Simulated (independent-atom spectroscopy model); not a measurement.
Simulated: specular X-ray reflectivity by Parratt recursion with Névot-Croce roughness and Henke factors; no beam divergence or background; θ is the grazing angle of incidence, not 2θ. Photon energy 8047.8 eV (λ = 1.5406 Å).

Question: A film of Zr lies on InP (density 4.81 g/cm³, roughness 0.45 nm). What thickness, density and surface roughness give this curve?

(θ (°), log₁₀ R): (0.070, -0.01), (0.090, -0.01), (0.110, -0.02), (0.130, -0.02), (0.150, -0.03), (0.170, -0.03), (0.190, -0.03), (0.210, -0.04), (0.230, -0.05), (0.250, -0.06), (0.270, -0.07), (0.290, -0.09), (0.310, -0.12), (0.330, -0.25), (0.350, -0.59), (0.370, -0.81), (0.390, -1.05), (0.410, -1.07), (0.430, -1.38), (0.450, -1.44), (0.470, -1.43), (0.490, -1.67), (0.510, -1.82), (0.530, -1.73), (0.550, -1.82), (0.570, -2.07), (0.590, -2.10), (0.610, -2.01), (0.630, -2.12), (0.650, -2.35), (0.670, -2.37), (0.690, -2.27), (0.710, -2.34), (0.730, -2.56), (0.750, -2.62), (0.770, -2.51), (0.790, -2.53), (0.810, -2.72), (0.830, -2.85), (0.850, -2.74)

Answer: The curve was made with thickness 46.6 nm, density 6.02 g/cm³ and roughness 0.1 nm. In a fit the fringe spacing fixes the thickness, the fringe contrast, and the critical angle where the film's is the higher one, the density, and the decay at high angle the roughness. Three successive clear minima on this grid, from 0.67° to 0.83°, give λ/(2Δsin θ) ≈ 55 nm without a refraction correction.
